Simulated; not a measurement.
Bi2Se3 — Bi-209 NMR of the central transition

Cell: a structure deposited in the COD, its atoms then relaxed with PBE in this cell.

```
Bi Se
1.0
     2.07150    1.19598    9.54533
    -2.07150    1.19598    9.54533
     0.00000   -2.39196    9.54533
Bi Se
2 3
Direct
  0.40061 0.40061 0.40061
  0.59939 0.59939 0.59939
  0.00000 0.00000 0.00000
  0.21115 0.21115 0.21115
  0.78885 0.78885 0.78885
```

Sites (sets of like atoms) are named by element and the number of their first atom in this list.

Method: Kohn–Sham DFT, PBE, plane waves and PAW, scalar-relativistic, 420 eV cutoff, Γ-centred 9×9×9 k-points, Fermi–Dirac smearing 0.02 eV.

Bi-209 has I = 9/2 and Q = -516.0 mb (Pyykkö 2018); at 16.4 T its Larmor frequency is ν₀ = 114.2 MHz (from the bare nuclear moment; shielding lowers the observed one by a per cent or two). Only the quadrupole interaction is simulated: positions count from each site's isotropic chemical shift, and J coupling is left out, as are shift anisotropy and dipolar coupling, which fast spinning averages.

(1) Give C_Q, η, the quadrupolar product P_Q = |C_Q|(1 + η²/3)^½, the second-order isotropic shift and the breadth of the pattern (fast magic-angle spinning) for each Bi site.

## Answers

(1) 

| site | first shell | C_Q (MHz) | η | P_Q (MHz) | δ_QIS (ppm) | breadth (kHz) |
| --- | --- | --- | --- | --- | --- | --- |
| Bi | 6 Se at 2.86–3.07 Å | -8.35 | 0.00 | 8.35 | -7.43 | 1.82 |

δ_QIS = −(ν_Q²/30ν₀²)[I(I+1) − 3/4](1 + η²/3) × 10⁶ ppm with ν_Q = 3|C_Q|/[2I(2I−1)]; it falls as 1/B₀² in ppm, and the breadth as 1/B₀ in kHz.

An axis of threefold or higher order runs through Bi, so V_zz lies along it and η is zero.

Spin–orbit coupling is left out, which by the program's warning shifts gradients at and beside heavy atoms such as Bi by some per cent, and by up to a factor of two. Newer work puts Q(²⁰⁹Bi) near −420 mb, which would lower these couplings by about a fifth. With a gap of 0.2 eV on this mesh, small gradients can still move by 0.1 × 10²¹ V/m² or more as the k-mesh gets denser.

The relaxation (3 steps) took 24 s of wall time (90 s of CPU time) and 0.9 GiB at its peak, on 4 threads of Intel Xeon Platinum 8259CL CPU @ 2.50GHz (Skylake/Cascade Lake) (x86_64; 32 cores open to the job, memory cap 10.0 GiB, no GPU), a shared host with a load of 0.4 a core.
